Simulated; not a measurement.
Input file for the program:

Input:
```yaml
crystal:
  lattice:
    - [-2.1696571649, 2.1696571649, 7.3262424665]
    - [2.1696571649, -2.1696571649, 7.3262424665]
    - [2.1696571649, 2.1696571649, -7.3262424665]
  atoms:
    - { symbol: La, position: [0.8751822165, 0.3751822165, 0.5] }
    - { symbol: La, position: [0.1251822165, 0.1251822165, 0.0] }
    - { symbol: Al, position: [0.7082865048, 0.7082865048, 0.0] }
    - { symbol: Al, position: [0.4582865048, 0.9582865048, 0.5] }
    - { symbol: Si, position: [0.2915312786, 0.7915312786, 0.5] }
    - { symbol: Si, position: [0.5415312786, 0.5415312786, 0.0] }
kpoints:
  mp_grid: { grid: [13, 13, 13] }
hamiltonian:
  xc: r2scan
  pseudopotentials: { kind: paw }
scf:
  occupations: { method: gaussian, width: 0.05 }
relax:
  f_tol: 0.01
  max_steps: 60
  cell: { stress_tol: 0.008 }
output: { eigenvalues: true }
```

Output (shortened):

```
basis.fft_grid_basis auto: the FFT boxes are laid along the combinations [[1, 0, 1], [0, 1, 1], [0, 0, 1]] of the cell's own vectors, 4.339, 4.339 and 7.943 Å …
Pseudopotential: La, paw, valence charge 11
Pseudopotential: Al, paw, valence charge 3
Pseudopotential: Si, paw, valence charge 4
Functional definition: r2SCAN
Crystal: 6 atoms, lattice volume = 137.951 Å³
Basis set: ecut = 500 eV, 3499 PW (Γ), FFT grids on a1+a3, a2+a3, a3, exchange–correlation on 128×128×240 points (64 copies of the dense FFT grid, shifted against one another)
Bands: 24, of which v1, the nominal top of the filled ones, is band 18 counted from 1 (17 counted from 0)
Symmetry: 8 space group operations
Space group: I41md (ITA 109), of the structure as read, at distance tolerance 5.2e-5 Å
k-points: 196 of 2197 (time reversal used)
SCF iter   1: F=—  HF=-14892.641247 eV  |F-HF|=—  |Δ(HF+E_count)|=         —  Δρ=6.37e-3  dr2=6.25e-2  dr2_τ=2.62e-2  ethr=1.77e-3  ⟨swp⟩=7.3  Hψ=27280  notcnv=0
preconditioner: auto → Kerker (q_TF=auto, 2.181 Å⁻¹)
SCF iter   2: F=—  HF=-14892.781605 eV  |F-HF|=—  |Δ(HF+E_count)|=   1.40e-1  Δρ=3.83e-3  dr2=2.60e-2  dr2_τ=4.58e-4  ethr=1.74e-4  ⟨swp⟩=3.5  Hψ=11689  notcnv=0  defer=305
SCF iter   3: F=—  HF=-14892.778343 eV  |F-HF|=—  |Δ(HF+E_count)|=   3.26e-3  Δρ=6.21e-4  dr2=7.90e-4  dr2_τ=7.75e-5  ethr=7.21e-5  ⟨swp⟩=3.9  Hψ=9583  notcnv=0  defer=305
SCF iter   4: F=—  HF=-14892.778615 eV  |F-HF|=—  |Δ(HF+E_count)|=   2.71e-4  Δρ=2.96e-4  dr2=1.99e-4  dr2_τ=1.69e-6  ethr=2.20e-6  ⟨swp⟩=3.0  Hψ=8804  notcnv=0  defer=305
SCF iter   5: F=—  HF=-14892.778670 eV  |F-HF|=—  |Δ(HF+E_count)|=   5.54e-5  Δρ=6.28e-5  dr2=9.15e-6  dr2_τ=5.88e-8  ethr=5.52e-7  ⟨swp⟩=2.7  Hψ=7291  notcnv=0  defer=305
SCF iter   6: F=—  HF=-14892.778673 eV  |F-HF|=—  |Δ(HF+E_count)|=   3.30e-6  Δρ=1.53e-5  dr2=4.30e-7  dr2_τ=2.42e-9  ethr=2.54e-8  ⟨swp⟩=2.4  Hψ=7341  notcnv=0  defer=305
SCF iter   7: F=-14892.778674 eV  HF=-14892.778674 eV  |F-HF|=2.98e-10  |Δ(HF+E_count)|=   2.62e-7  Δρ=4.24e-6  dr2=4.30e-8  dr2_τ=2.38e-10  ethr=2.78e-10  ⟨swp⟩=14.9  Hψ=27085  notcnv=0
SCF 1 converged in 7 iterations: F = -14892.778674 eV  dr2 = 4.30e-8
relax step   1: F+E_penalty+E_count = -14892.77867353 eV  Δ(F+E_penalty+E_count) = +0.000e0 eV  max|allowed force component| = 1.434e-3 eV/Å  Δτ_max = 0.0000 Å  P = -0.004 GPa  Ω = 137.951 Å³  (7 SCF iters, dr2 threshold 1.00e-7 eV, accepted)
Crystal: 6 atoms, lattice volume = 137.923 Å³
iter 1 solved again at ethr=1.31e-8 eV; its pass at ethr=3.10e-3 eV (dr2=4.72e-6 eV) is discarded
SCF iter   1: F=—  HF=-14892.778679 eV  |F-HF|=—  |Δ(HF+E_count)|=         —  Δρ=4.53e-5  dr2=4.83e-6  dr2_τ=1.76e-6  ethr=1.31e-8  ⟨swp⟩=3.0  Hψ=37172  notcnv=0
preconditioner: auto → Kerker (q_TF=auto, 2.181 Å⁻¹)
SCF iter   2: F=—  HF=-14892.778687 eV  |F-HF|=—  |Δ(HF+E_count)|=   8.08e-6  Δρ=2.48e-5  dr2=1.43e-6  dr2_τ=1.52e-8  ethr=1.31e-8  ⟨swp⟩=2.0  Hψ=8229  notcnv=0
SCF iter   3: F=—  HF=-14892.778685 eV  |F-HF|=—  |Δ(HF+E_count)|=   2.07e-6  Δρ=7.17e-6  dr2=1.22e-7  dr2_τ=1.58e-9  ethr=3.98e-9  ⟨swp⟩=2.2  Hψ=6141  notcnv=0
SCF iter   4: F=—  HF=-14892.778685 eV  |F-HF|=—  |Δ(HF+E_count)|=   3.36e-8  Δρ=2.61e-6  dr2=1.09e-8  dr2_τ=2.13e-10  ethr=3.39e-10  ⟨swp⟩=2.0  Hψ=6656  notcnv=0
SCF iter   5: F=-14892.778685 eV  HF=-14892.778685 eV  |F-HF|=3.17e-10  |Δ(HF+E_count)|=   8.46e-9  Δρ=5.67e-7  dr2=7.83e-10  dr2_τ=8.06e-12  ethr=8.57e-12  ⟨swp⟩=5.4  Hψ=17836  notcnv=0
SCF 2 converged in 5 iterations: F = -14892.778685 eV  dr2 = 7.83e-10
relax step   2: F+E_penalty+E_count = -14892.77868504 eV  Δ(F+E_penalty+E_count) = -1.152e-5 eV  max|allowed force component| = 2.206e-3 eV/Å  Δτ_max = 0.0004 Å  P = +0.004 GPa  Ω = 137.923 Å³  energy of the carried Pulay correction = +3.624e-6 eV  (5 SCF …
Crystal: 6 atoms, lattice volume = 137.932 Å³
iter 1 solved again at ethr=7.28e-10 eV; its pass at ethr=3.10e-3 eV (dr2=2.62e-7 eV) is discarded
SCF iter   1: F=—  HF=-14892.778684 eV  |F-HF|=—  |Δ(HF+E_count)|=         —  Δρ=1.11e-5  dr2=2.61e-7  dr2_τ=1.67e-7  ethr=7.28e-10  ⟨swp⟩=3.0  Hψ=37251  notcnv=0
preconditioner: auto → Kerker (q_TF=auto, 2.181 Å⁻¹)
SCF iter   2: F=—  HF=-14892.778685 eV  |F-HF|=—  |Δ(HF+E_count)|=   7.55e-7  Δρ=5.79e-6  dr2=6.95e-8  dr2_τ=9.99e-10  ethr=7.25e-10  ⟨swp⟩=2.0  Hψ=8236  notcnv=0
SCF iter   3: F=—  HF=-14892.778685 eV  |F-HF|=—  |Δ(HF+E_count)|=   2.81e-9  Δρ=1.82e-6  dr2=8.02e-9  dr2_τ=9.28e-11  ethr=1.93e-10  ⟨swp⟩=2.2  Hψ=6379  notcnv=0
SCF iter   4: F=—  HF=-14892.778685 eV  |F-HF|=—  |Δ(HF+E_count)|=   1.92e-9  Δρ=6.37e-7  dr2=7.00e-10  dr2_τ=1.38e-11  ethr=2.23e-11  ⟨swp⟩=2.0  Hψ=6687  notcnv=0
SCF iter   5: F=-14892.778685 eV  HF=-14892.778685 eV  |F-HF|=2.55e-11  |Δ(HF+E_count)|=  4.80e-10  Δρ=1.64e-7  dr2=5.66e-11  dr2_τ=7.59e-13  ethr=1.00e-12  ⟨swp⟩=4.9  Hψ=16735  notcnv=0
SCF 3 converged in 5 iterations: F = -14892.778685 eV  dr2 = 5.66e-11
relax step   3: F+E_penalty+E_count = -14892.77868524 eV  Δ(F+E_penalty+E_count) = -1.995e-7 eV  max|allowed force component| = 7.665e-4 eV/Å  Δτ_max = 0.0002 Å  P = +0.000 GPa  Ω = 137.932 Å³  energy of the carried Pulay correction = +2.445e-6 eV  (5 SCF …
Crystal: 6 atoms, lattice volume = 137.932 Å³
iter 1 solved again at ethr=3.22e-7 eV; its pass at ethr=3.10e-3 eV (dr2=1.16e-4 eV) is discarded
SCF iter   1: F=—  HF=-14892.778685 eV  |F-HF|=—  |Δ(HF+E_count)|=         —  Δρ=7.94e-7  dr2=3.33e-10  dr2_τ=1.42e-10  ethr=3.22e-7  ⟨swp⟩=3.1  Hψ=40796  notcnv=0
preconditioner: auto → Kerker (q_TF=auto, 2.181 Å⁻¹)
SCF iter   2: F=—  HF=-14892.778682 eV  |F-HF|=—  |Δ(HF+E_count)|=   2.77e-6  Δρ=3.79e-7  dr2=6.65e-11  dr2_τ=3.37e-11  ethr=1.00e-12  ⟨swp⟩=3.8  Hψ=12387  notcnv=0
SCF iter   3: F=—  HF=-14892.778682 eV  |F-HF|=—  |Δ(HF+E_count)|=  7.86e-10  Δρ=2.23e-7  dr2=2.86e-11  dr2_τ=7.53e-12  ethr=1.00e-12  ⟨swp⟩=1.0  Hψ=4704  notcnv=0
SCF iter   4: F=—  HF=-14892.778682 eV  |F-HF|=—  |Δ(HF+E_count)|=  3.46e-10  Δρ=3.93e-8  dr2=1.95e-12  dr2_τ=1.82e-13  ethr=1.00e-12  ⟨swp⟩=1.0  Hψ=4704  notcnv=0
SCF iter   5: F=-14892.778682 eV  HF=-14892.778682 eV  |F-HF|=5.46e-12  |Δ(HF+E_count)|=  1.09e-11  Δρ=2.01e-8  dr2=3.56e-13  dr2_τ=5.39e-14  ethr=1.00e-12  ⟨swp⟩=7.9  Hψ=21000  notcnv=0
SCF 4 converged in 5 iterations: F = -14892.778682 eV  dr2 = 3.56e-13
relax step   4: F+E_penalty+E_count = -14892.77868248 eV  Δ(F+E_penalty+E_count) = +2.763e-6 eV  max|allowed force component| = 7.677e-4 eV/Å  Δτ_max = 0.0000 Å  P = +0.000 GPa  Ω = 137.932 Å³  stress off target by 1.72e-3 GPa  SCF on the basis re-selected at …
basis re-selected at this cell: Δ(F+E_penalty+E_count) = +2.763e-6 eV, ΔP = +0.000 GPa vs the last step
the relaxation is at rest under the 8 symmetry operations that the run kept from its start: a minimum is not shown …
SCF converged after 5 iterations
Stability not checked: this state was not tested for a lower state beside it, because too few of the mixer's solves of this state at the end of the SCF gave a …
Free energy (F): -14892.778682 eV
Harris-Foulkes:  -14892.778682 eV  (|F-HF|=5.46e-12)
Internal energy: -14892.777556 eV  (E = F + TS)
E sigma→0 (E₀):  -14892.778119 eV
Entropy (-TS):   -0.001126 eV (-0.188 meV/atom)
Fermi energy:    9.825420 eV
--- Per-component energies (eV) ---
  E_band       = -66.796779
  E_kinetic    = 511.026060
  E_local      = -720.250201  (includes V_loc(G=0)·N_el)
  E_nonlocal   = 255.540668
  E_hartree    = 242.052612
  E_xc         = -441.613852
  E_vxc        = -482.909680  (∫ρ·V_xc dr)
  E_paw        = -12859.816594  (= ΣΔE_a)
  E_vpaw       = -136.504898  (= ΣTr[D̂ρ^β])
  E_aug_tail   = 0.000007  (compensation charges beyond the density's cutoff)
  E_vtau       = 22.196031  (kinetic-family band-sum trace: ∫τ·v_τ [+ j·A + Jᵃ·Aᵃ] dr)
  E_ewald      = -1879.580200
  E_core_change = -0.136057  (= ΣΔE_core)
  E_smearing   = -0.001126  (= −TS)
  E_closure    = 0.000000  (closes the sum)
  Σ components = -14892.778682   (vs F -14892.778682, Δ=0.00e0)
  [band-id]    e_kinetic+e_local+e_nonlocal+2·e_hartree+e_vxc+e_vpaw+e_augmentation_tail+e_vtau = -66.796788   (vs E_band -66.796779, Δ=-9.09e-6)
--- Forces (eV/Å), atoms counted from 1 ---
  atom   1  La     0.00000000     0.00000000     0.00028104
  atom   2  La     0.00000000     0.00000000     0.00028104
  atom   3  Al     0.00000000     0.00000000     0.00049081
  atom   4  Al     0.00000000     0.00000000     0.00049081
  atom   5  Si     0.00000000     0.00000000    -0.00076566
  atom   6  Si     0.00000000     0.00000000    -0.00076566
  max |Σ_I F_I| component: 1.24e-5 eV/Å
--- Stress (GPa, compression-positive) ---
       -0.000676       0.000000       0.000000
        0.000000      -0.000676       0.000000
        0.000000       0.000000       0.001716
  P = ⅓ Tr σ = 0.0001 GPa (0.001 kbar)
--- Band table (eV; the first three rows and the last of 196) ---
  k-point 0: bands = ["-23.9017", "-23.8677", "-7.5059", "-7.1597", "-7.1597", "-7.1389", "-7.1389", "-7.0279", "-0.4846", "1.5361", "3.3422", "7.3607", "7.3607", "7.7010", "8.2177", "8.2639", "8.2639", "9.3612", "10.1440", "10.6198", "11.1045", "11.5532", "11.5532", "11.6097"]
  k-point 1: bands = ["-23.8995", "-23.8666", "-7.4921", "-7.1807", "-7.1752", "-7.1625", "-7.1535", "-7.0255", "-0.3696", "1.5519", "3.4111", "6.9547", "6.9622", "7.7175", "8.0033", "8.2868", "8.7337", "9.4706", "10.3511", "10.5596", "10.9103", "11.1458", "11.6099", "11.6302"]
  k-point 2: bands = ["-23.8935", "-23.8637", "-7.4545", "-7.2386", "-7.2161", "-7.2161", "-7.1916", "-7.0242", "-0.0628", "1.5827", "3.5677", "6.2842", "6.4267", "7.2651", "7.8820", "8.3097", "9.5530", "9.6085", "10.0918", "10.2975", "10.5397", "11.2268", "11.5811", "11.8599"]
  k-point 195: bands = ["-23.8841", "-23.8837", "-7.2913", "-7.2761", "-7.2034", "-7.1944", "-7.1157", "-7.0992", "0.3144", "0.3278", "5.2660", "5.3654", "7.1025", "7.3700", "8.0006", "8.1857", "8.4139", "8.8400", "10.7135", "10.7250", "11.4069", "11.4901", "11.9345", "12.0227"]
--- Relaxed structure (3 steps of the walk, 3 accepted, 1 SCFs on fresh bases) ---
  F+E_penalty+E_count = -14892.77868248 eV   max|allowed force component| = 7.677e-4 eV/Å   (the final SCF, on the basis selected at the relaxed cell)
  cell:  # Å, volume = 137.9323 Å³
    - [-2.169186856268875, 2.169186856268875, 7.328446231898042]
    - [2.169186856268875, -2.169186856268875, 7.328446231898042]
    - [2.169186856268875, 2.169186856268875, -7.328446231898042]
  atoms:
    - { symbol: La, position: [0.875155560587586, 0.37515556058758587, 0.5000000000000001] }
    - { symbol: La, position: [0.12515556058758592, 0.12515556058758592, 0.0] }
    - { symbol: Al, position: [0.7082884672288942, 0.7082884672288942, 0.0] }
    - { symbol: Al, position: [0.45828846722889427, 0.9582884672288945, 0.5000000000000001] }
    - { symbol: Si, position: [0.29155597208351963, 0.7915559720835198, 0.5000000000000001] }
    - { symbol: Si, position: [0.5415559720835197, 0.5415559720835197, 0.0] }
```

Space group I4_1md. The workflow started from a Materials Project entry (that database holds measured and hypothetical structures alike); the Crystallography Open Database copy checked does not list it. With Al and Si taken as one species the cell has the higher symmetry I4_1/amd, so it may be an ordered model of a mixed-site phase. Whether it is the stable phase at ambient conditions was not checked. Symmetry was held in the r²SCAN relaxation; its stability against distortions is not shown here. Spin–orbit coupling is left out wherever it is not named.

Potentials: the later of the program's two PAW sets.

The program is a plane-wave DFT code.
